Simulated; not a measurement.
**Formation energy of zincblende-structured AcBi**

Computed with an electronic-structure code (plane waves, PAW, 600 eV cutoff): PBE, scalar-relativistic, no spin polarisation, 8×8×8 k-mesh, Gaussian smearing of 0.05 eV; PAW files: the program's generated set soft_2.

The cell came from substitution into a structure type; no database entry of this phase was matched, which doesn't show that none exists.

Symmetry: F-43m, No. 216, cubic system. The conventional cell has a = 7.654 Å, b = 7.654 Å, c = 7.654 Å, α = 90.00°, β = 90.00°, γ = 90.00°. Around Ac (site symmetry -43m) lie 4 Bi at 3.31 Å. Around Bi (site symmetry -43m) lie 4 Ac at 3.31 Å. (Shells end 15 % past the nearest neighbour.)

The elements were computed in their standard states with the same datasets, cutoff and functional (metals past bismuth relaxed, though not below 94.5 % of their measured volumes, the rest of the way estimated from pressure and bulk modulus). Absolute energies hang on the potentials; compare differences alone.

Energy of the relaxed cell (2 atoms, smearing extrapolated to zero): -28432.189 eV. Elements, in eV/atom: Ac -16034.583, Bi -12396.553.

Problem. What is the formation energy?

Solution. [-28432.189 − (1 × -16034.583 + 1 × -12396.553)] / 2 = -0.53 eV/atom, or -51 kJ per mole of atoms.

The value is for 0 K, without zero-point energy. A negative value shows stability against the elements alone, not against other compounds or structures.

Bader charges against formal ones: Ac +1.60 (+3), Bi −1.60 (−3). The cations give up 53 % of the formal charge; Bader charges stay under formal ones because the anions' density reaches into the cations' basins, the more so the higher the formal charge and the softer the anion.

Formal charges Ac³⁺, Bi³⁻ balance and leave closed shells on every ion, so a band insulator is expected, and the gap is 0.89 eV.

Kohn–Sham gaps of semilocal functionals lie under measured ones, often by a third or more. Spin–orbit coupling, which matters for such heavy elements, is left out.

Cost: 8 of the runs behind this (PBE single point; inputs of 2 atoms) needed 26 s to 1.8 min of wall time each (median 28 s), on 2 threads (processor not recorded). The program was a development build.
